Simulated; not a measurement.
ZnSe:
```
CELL_PARAMETERS angstrom
      0.00000     2.86651     2.86651
      2.86651     0.00000     2.86651
      2.86651     2.86651     0.00000
ATOMIC_POSITIONS crystal
  Se 0.75000 0.75000 0.75000
  Zn 0.00000 0.00000 0.00000
```

This is the PBE-relaxed structure.

Task: All from PBE in a plane-wave PAW code, unless another level is named. Predict the Born charges (a third of the trace).

Result: Se -2.11, Zn +2.11 e.

Task: Give the Bader charges.

Result: Se -0.75, Zn +0.75 e.

Task: Give the static dielectric constant ε0 (ions relaxed, cell fixed).

Result: 10.8.

Task: Predict the electronic dielectric constant ε∞ (DFPT).

Result: 7.37.

Task: Give the magnitude of the largest static χ(2) component.

Result: 87 pm/V.

Space group F-43m (zinc blende). The cell was relaxed with PBE under the symmetry of its start; phonons on a q-mesh show no instability. Spin–orbit coupling is left out wherever it is not named.

Potentials: the later of the program's two PAW sets.
